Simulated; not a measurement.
Consider the following.

GdGa₂:
```
GdGa2
1.0
    4.19654     0.00000     0.00000
   -2.09827     3.63431     0.00000
    0.00000     0.00000     4.18407
Gd Ga
1 2
Direct
  0.00000   0.00000   0.00000
  0.33333   0.66667   0.50000
  0.66667   0.33333   0.50000
```
The run is spin-polarised, in the one order tried: ferromagnetic.

This is the r²SCAN-relaxed structure.

Q: All from r²SCAN (plane waves, PAW), unless another level is named. Estimate the Bader charges.

A: Gd +1.51, Ga -0.76 e.

Space group P6/mmm. The workflow started from an entry of the Crystallography Open Database (COD). Its standing as an ambient phase is unchecked. The cell was relaxed with r²SCAN under the symmetry of its start; whether a distortion lowers the energy is not shown. The final state is ferromagnetic, the only order run, not a proven ground state. The cell computed holds one magnetic atom, so no antiferromagnetic order was within reach. Caveat: open 4f shells can settle in a state that is not the lowest. Other orbital occupations within this spin state were not tried. No Hubbard U is applied. Spin–orbit coupling is left out wherever it is not named.

Potentials: the later of the program's two PAW sets.
